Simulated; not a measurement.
# AlW₂C and its competing phases

The calculation used an electronic-structure code, DFT PBE, scalar-relativistic, plane waves, PAW. All cells share a 420 eV cutoff and Γ-centred k meshes spaced at most about 0.3 Å⁻¹ (about 0.25 or finer for metals, 2π included). No spin polarisation.

Energies over the elements count from the elements' standard structures at the same level, with no fitted energy shifts.

Temperature and zero-point effects are left out. Spin–orbit coupling, which can matter for W, is left out. The reference form of C is held partly by dispersion forces, which this level lacks.

The competitors are the elements and 7 reference phases of this chemical system (from databases or known types: Al2W, Al4C3, Al4W, Al5W, AlW2C, W2C, WC), relaxed at the same level; other known phases may be missing.

The candidate was reached from: a relaxed cell, shaken at random and relaxed again.

```cif
data_structure
_symmetry_space_group_name_H-M 'C2/m'
_symmetry_Int_Tables_number 12
_cell_length_a 5.0595
_cell_length_b 2.9488
_cell_length_c 7.1989
_cell_angle_alpha 90.000
_cell_angle_beta 92.220
_cell_angle_gamma 90.000
_cell_volume 107.32
loop_
_atom_site_label
_atom_site_type_symbol
_atom_site_symmetry_multiplicity
_atom_site_Wyckoff_symbol
_atom_site_fract_x
_atom_site_fract_y
_atom_site_fract_z
_atom_site_occupancy
Al1 Al 2 a 0.00000 0.00000 0.00000 1
W1 W 4 i 0.32360 0.00000 0.31889 1
C1 C 2 c 0.00000 0.00000 0.50000 1
```

The lowest competing mixture at this composition:

```json
{"phase": "W", "space group": "-", "source": "element", "share of atoms": "0.2000", "ΔE_f (eV/atom)": "0.000"}
{"phase": "Al5W", "space group": "P6_322 (No. 182)", "source": "Materials Project", "share of atoms": "0.3000", "ΔE_f (eV/atom)": "-0.154"}
{"phase": "WC", "space group": "P-6m2 (No. 187)", "source": "Materials Project", "share of atoms": "0.5000", "ΔE_f (eV/atom)": "-0.145"}
```

Q: What are the hull's energy here, the candidate's formation energy and its margin?

A: The hull lies at -0.119 eV/atom, the weighted sum of the last column. The candidate has 0.052 eV/atom, which is 171 meV/atom above it. The candidate matches no cell in the subsets of the Crystallography Open Database and the Materials Project at hand. It is metastable at best. Whether it is a true minimum wasn't tested by phonons.
